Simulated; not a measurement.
Data:

KBr:
```xyz
2
Lattice="0.0000 3.3329 3.3329 3.3329 0.0000 3.3329 3.3329 3.3329 0.0000" Properties=species:S:1:pos:R:3 pbc="T T T"
K      0.0000     0.0000     0.0000
Br     3.3329     3.3329     3.3329
```

This is the HSE06-relaxed structure.

Question: All from plane-wave PAW HSE06, unless another level is named. Give the band gap.

Answer: 5.52 eV (direct).

Question: Give the gap with spin–orbit coupling.

Answer: 5.35 eV (at the special points and the edges found without it).

Question: Give the valence-band maximum.

Answer: at Γ.

Space group Fm-3m (rock salt). Symmetry was held in the HSE06 relaxation. The hybrid was solved on a coarse mesh, the path and, where they were found, the r²SCAN edge points; its band edges are the extreme levels among these. Scalar-relativistic: spin–orbit coupling is off unless named, which matters more the heavier the elements.

Potentials: the later of the program's two PAW sets.
